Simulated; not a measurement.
## Computed properties of SnO

SnO:
```
CELL_PARAMETERS angstrom
      0.00000     2.73966     2.73966
      2.73966     0.00000     2.73966
      2.73966     2.73966     0.00000
ATOMIC_POSITIONS crystal
  O  0.25000 0.25000 0.25000
  Sn 0.00000 0.00000 0.00000
```

Space group F-43m (No. 216), zinc blende; conventional cell a = b = c = 5.4793 Å, α = β = γ = 90.00°.

Method: plane-wave PAW PBE. Geometry: relaxed at this level of theory. Other levels are named where they apply.

### Cell and energy

```json
{
  "volume_per_atom": "20.56 Å³",
  "density": "5.44 g/cm³",
  "Formation energy from the elements (no fitted shifts)": "-76 kJ/mol-atom"
}
```

### Electronic structure

```json
{
  "electronic_character": "metallic (no gap)",
  "Density of states at the Fermi level": "0.20 states/eV per atom (mean over ±0.08 eV)",
  "Gap with spin–orbit coupling": "none (metallic)"
}
```

### Mechanics

```json
{
  "Bulk modulus (Birch–Murnaghan fit)": "59.4 GPa",
  "Pressure derivative B′": "3.5"
}
```

The start of the workflow was typed in or built on a structure type; neither database checked (COD, Materials Project) lists it. It is not the phase usual at ambient conditions (space group No. 129). The cell was relaxed with PBE under the symmetry of its start; its stability against distortions is not shown here. The volume moved by 23 % from the start of the relaxation. The references are the lowest solids computed at this level, not always the standard phases (solids in place of the gases). Spin–orbit coupling is left out wherever it is not named.

Potentials: the later of the program's two PAW sets.
